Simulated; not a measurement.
Collinear states of CoIr

Method: DFT r2SCAN, scalar-relativistic, plane waves, PAW.

```
Co Ir
1.0
     1.32421    0.76453    4.16478
    -1.32421    0.76453    4.16478
     0.00000   -1.52907    4.16478
Co Ir
1 1
Cartesian
  0.0000 0.0000 0.0000
  0.0000 0.0000 6.2472
```

| Item | Value |
| --- | --- |
| plane-wave cutoff | 500 eV |
| Γ-centred k-mesh | 18×18×18 |
| occupation rule | Gaussian smearing, 0.1 eV |
| list of starting moments (μB, in atom order) | 3 0 |
| check for lower electronic states after the SCF | off |

All runs keep this geometry, which isn't relaxed for the lowest state (largest force there 0.000 eV/Å, pressure 5.4 GPa) and needn't be a stable compound; relaxing each order can shift differences of a few meV. Spin–orbit coupling is left out, which for heavy magnetic ions can matter as much as these differences. r2SCAN tends to overstate moments in metals, so a weak moment here may be absent in the real material. Site moments are spin moments in atom-centred spheres that scale with the neighbour distance. The states are those that the runs reached from these starts; a lower one can exist. No antiferromagnetic start is among these.

Q: Order the starts by the energy of the state that they reach, lowest first.
A. ferromagnetic
B. no spin

A: A (0.00 meV/atom), B (193 meV/atom).

```csv
start,ends,energy above lowest (meV/atom),site moments (μB),gap on mesh (eV),P (GPa)
no spin,non-magnetic,193,none over 0.05,metal,-6.9
ferromagnetic,ferromagnetic,0.00,"Co +2.08, Ir +0.51",metal,5.4
```

Cost: 2 runs of about 3.8 core-minutes in all, on Arm Neoverse V1 (shared hosts).